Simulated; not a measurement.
GaN:
```
CELL_PARAMETERS angstrom
      5.47050     0.00000     0.00000
      0.00000     5.47050     0.00000
      0.00000     0.00000     3.18330
ATOMIC_POSITIONS crystal
  Ga 0.32060 0.67940 0.00000
  Ga 0.67940 0.32060 0.00000
  Ga 0.82060 0.82060 0.50000
  Ga 0.17940 0.17940 0.50000
  N  0.31751 0.31751 0.00000
  N  0.68249 0.68249 0.00000
  N  0.18249 0.81751 0.50000
  N  0.81751 0.18249 0.50000
```

The unnamed program at the PBEsol level (PAW) gives a gap of 1.87 eV without spin–orbit coupling, maximum on the M–Γ line, 89 % of the way from M, minimum at Γ.

### Question
What happens when spin–orbit coupling is switched on?

### Answer
The gap grows by 0.01 eV, to 1.88 eV; maximum at Γ, minimum at Γ.

### Question
Give the electron effective mass with spin–orbit coupling.

### Answer
0.18 mₑ (isotropic).

### Question
Give the hole effective mass with spin–orbit coupling.

### Answer
0.36, 0.47, 1.9 mₑ (principal values).

Space group P4_2/mnm. The start of the workflow was typed in or built on a structure type; neither database checked (COD, Materials Project) lists it. It is not the phase usual at ambient conditions (space group No. 186, 216). The PBEsol relaxation kept the symmetry of its start; phonons on a q-mesh show no instability.

Potentials: the earlier of the program's two PAW sets. The files were generated under PBE; for other functionals the program regenerates the frozen cores, and for LDA and PBEsol the local potential too.
